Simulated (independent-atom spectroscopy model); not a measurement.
## Angle-resolved photoemission from 4.5 nm Nb on GaN

Model calculation of the angle-resolved photoelectron peak ratio of a uniform film on a substrate, with effective attenuation lengths from TPP-2M inelastic mean free paths (nominal band gaps) corrected for elastic scattering by the single-scattering albedo, Dirac-Hartree-Slater cross sections, magic-angle geometry in the dipole approximation. Angles are from the surface normal. Film Nb (8.47 g/cm³) on GaN (6.15 g/cm³), photon energy 1253.6 eV, peaks Nb 3d5/2 (film) and Ga 3p3/2 (substrate).

Attenuation lengths: 1.49 nm for the film peak in the film, 1.62 nm for the substrate peak in the film and 1.76 nm in the substrate.

The ratio is R = R∞·[1 − exp(−d/(L_f cos θ))]/exp(−d/(L_s cos θ)), with L_f and L_s the first two lengths and R∞ = 2.704 the ratio of the bulk signals, which holds the third.

```
emission angle (°)  film/substrate ratio
                 0                  41.6
                10                  43.5
                20                  50.2
                30                  65.2
                40                   100
                45                   137
                50                   204
```
